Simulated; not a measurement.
One crystal and one scan (scan of one atom of the cell) at two levels, PBE (plane waves to 420 eV, PAW, scalar-relativistic) and r2SCAN (plane waves to 500 eV, PAW, scalar-relativistic), each from its own relaxed cell and on its own mesh. The cell shown is that of PBE.

NbP (NbAs type, space group I4_1md)

```xyz
4
Lattice="-1.6735 1.6735 5.7134 1.6735 -1.6735 5.7134 1.6735 1.6735 -5.7134" Properties=species:S:1:pos:R:3 pbc="T T T"
Nb     0.0000     0.0000    11.4185
Nb     0.0000     1.6735     2.8484
P      0.0000     0.0000     4.7618
P      1.6735     0.0000     1.9051
```

In this cell atom 2 (Nb, nearest neighbour P at 2.542 Å; its periodic images, 3.3 Å or more away, move with it) is moved by s along Cartesian z, unit vector (0.000, 0.000, 1.000); all other atoms and the cell stay fixed.

E stands for the smeared free energy. NbP is run without spin polarisation. NbP was placed on the NbAs prototype; in this space group it isn't among the measured cells at hand, so whether it has been observed is unchecked. NbP was relaxed with its symmetry unable to fall. (PBE) Left out: 1 of 11 points, with atoms too close for the PAW data. (r2SCAN) Left out: 1 of 11 points, with atoms too close for the PAW data. With partly filled bands, energies and forces of such displacements shift with the k mesh and the smearing. Percentages come from the unrounded values. Both scans cover s from -0.760 to 0.608 Å.

```csv
quantity,PBE,r2SCAN,PBE − r2SCAN
Lattice constant a (Å),3.347,3.340,+0.007 (+0.2 %)
Lattice constant c (Å),11.43,11.45,-0.02 (-0.2 %)
Relaxed volume (Å³/atom),16.00,15.96,+0.04 (+0.2 %)
Energy at s = 0.608 Å (meV/cell),3505,3567,-62 (-1.7 %)
Force along the line at s = -0.760 Å (eV/Å),5.302,5.390,-0.088 (-1.6 %)
Force constant k = d²E/ds² at s = 0 (finite differences) (eV/Å²),16.31,16.90,-0.59 (-3.5 %)
```

PBE gives the higher value for: lattice constant a. PBE gives the lower value for: energy at s = 0.608 Å; force along the line at s = -0.760 Å; force constant k = d²E/ds² at s = 0. They agree on: lattice constant c (within 0.2 %); relaxed volume (within 0.6 %). (PBE) At this level the bands of NbP touch or barely overlap. (r2SCAN) At this level the bands of NbP touch or barely overlap. Both give the same symmetry of the curve: not even: the positive side lies higher at ±0.608 Å.

ΔE (meV/cell), each from the undisplaced structure of its own level:

```
s (Å)    PBE  r2SCAN
------  ----  ------
-0.760  2926    3010
-0.608  2114    2181
-0.456  1334    1379
-0.304   653     677
-0.152   177     184
0.000      0       0
0.152    198     204
0.304    819     841
0.456   1904    1944
0.608   3505    3567
```

(For displaced atoms, the force is minus the slope of the energy, and its curvature is a force constant, which sets phonon frequencies.)
